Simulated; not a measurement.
## AcSb (zincblende structure)

Method: PBE with spin–orbit coupling; two-component spinors; PAW, 600 eV, 8×8×8 k-mesh, Gaussian smearing of 0.05 eV; PAW files: the program's generated set soft_2.

```xyz
2
Lattice="0.0000 3.7637 3.7637 3.7637 0.0000 3.7637 3.7637 3.7637 0.0000" Properties=species:S:1:pos:R:3 pbc="T T T"
Ac    0.0000    0.0000    0.0000
Sb    1.8818    1.8818    1.8818
```

The cell came from substitution into a structure type; whether the compound takes it is for experiment to say.

The pressure at this geometry is -0.1 GPa.

Task: Which orbitals make up the states within about 0.6 eV of each band edge?

Result: Valence edge: Sb 5p 70 %, Ac 6d 22 %. Conduction edge: Ac 6d 85 %. Shares are among the projected shells; the gap is 1.17 eV.

Density of states (tetrahedra, averaged over 0.5 eV; states/eV per cell of 2 atoms; energy in eV from the Fermi level; projections on Löwdin-orthogonalised atomic orbitals, summed over sites):

```csv
E,total,Ac 6d,Sb 5p,Ac 7s,Sb 5s,Ac 5f j=7/2
-7.60,0.3,0.1,0.0,0.0,0.2,0.0
-7.10,0.0,0.0,0.0,0.0,0.0,0.0
-6.60,0.0,0.0,0.0,0.0,0.0,0.0
-6.10,0.0,0.0,0.0,0.0,0.0,0.0
-5.60,0.0,0.0,0.0,0.0,0.0,0.0
-5.10,0.0,0.0,0.0,0.0,0.0,0.0
-4.60,0.0,0.0,0.0,0.0,0.0,0.0
-4.10,0.0,0.0,0.0,0.0,0.0,0.0
-3.60,0.0,0.0,0.0,0.0,0.0,0.0
-3.10,0.0,0.0,0.0,0.0,0.0,0.0
-2.60,0.6,0.1,0.3,0.1,0.0,0.0
-2.10,3.4,0.7,2.0,0.6,0.0,0.1
-1.60,3.5,1.1,2.1,0.0,0.0,0.1
-1.10,4.2,1.2,2.7,0.0,0.0,0.1
-0.60,0.4,0.1,0.3,0.0,0.0,0.0
-0.10,0.0,0.0,0.0,0.0,0.0,0.0
0.40,0.0,0.0,0.0,0.0,0.0,0.0
0.90,2.0,1.6,0.1,0.1,0.0,0.0
1.40,1.8,1.3,0.1,0.1,0.0,0.1
1.90,4.0,3.0,0.2,0.3,0.0,0.2
```

Formal charges Ac³⁺, Sb³⁻ balance and leave closed shells on every ion, so a band insulator is expected, and the gap is 1.17 eV.

The valence edge mixes anion p with metal states, so the bond is partly covalent and the gap isn't a plain transfer from Sb to Ac.

Semilocal functionals underestimate band gaps, commonly by a third or more.

Wall time of the runs with 2 atoms in the input: PBE single point, 49 s; PBE single point with spin-orbit coupling, 61 s. They ran on 2 threads (processor not recorded). The times give a sense of scale, and aren't a controlled comparison. The program was a development build.
